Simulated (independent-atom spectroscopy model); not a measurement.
Simulated ion backscattering from a thin film (Rutherford cross sections with L'Ecuyer screening, mean atomic weights, no energy loss or resonances); ideal resolution, and atoms about as light as the ion give no peak. Conditions: 1 MeV ⁴He ions, scattering angle 160°.

Q: Which composition gives this spectrum?

```tsv
energy (keV)	relative intensity
77	0.15
807	35.9
902	100.0
```

In this model the signal per atom, relative to the largest, is 0.00111 for the peak at 77, 0.269 for the peak at 807, 1.00 for the peak at 902.

A. Li₄Sm₃Ge₄
B. LiSmGe
C. Li₂Sm₂Ge₃
D. LiSmGe₂

A: A. Assignments: 77 Li, 807 Ge, 902 Sm. Intensity over signal per atom gives Li 0.15/0.00111 ≈ 130, Ge 35.9/0.269 ≈ 130, Sm 100.0/1.00 ≈ 100, in the ratio 4 : 4 : 3.
